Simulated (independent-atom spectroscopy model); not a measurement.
Calculated for a thin film: kinematic factor at the mean atomic weight, Rutherford cross section in the laboratory frame with L'Ecuyer screening, area = atoms × cross section. Energy loss, isotope splitting and nuclear resonances are left out, resolution is ideal, and atoms about as light as the ion give no peak. Conditions: 2 MeV ⁴He ions, scattering angle 170°.

Question: Every element of the compound shows at least one peak. Which elements are present, and in what ratio?

```csv
energy (keV),relative intensity
147,0.49
725,18.3
1434,19.3
1497,100.0
```

In this model the signal per atom, relative to the largest, is 0.00657 for the peak at 147, 0.0914 for the peak at 725, 0.772 for the peak at 1434, 1.00 for the peak at 1497.

Answer: Li₃TiMn₄O₈. Assignments: 147 Li, 725 O, 1434 Ti, 1497 Mn. Intensity over signal per atom gives Li 0.49/0.00657 ≈ 75, O 18.3/0.0914 ≈ 200, Ti 19.3/0.772 ≈ 25, Mn 100.0/1.00 ≈ 100, in the ratio 3 : 8 : 1 : 4.
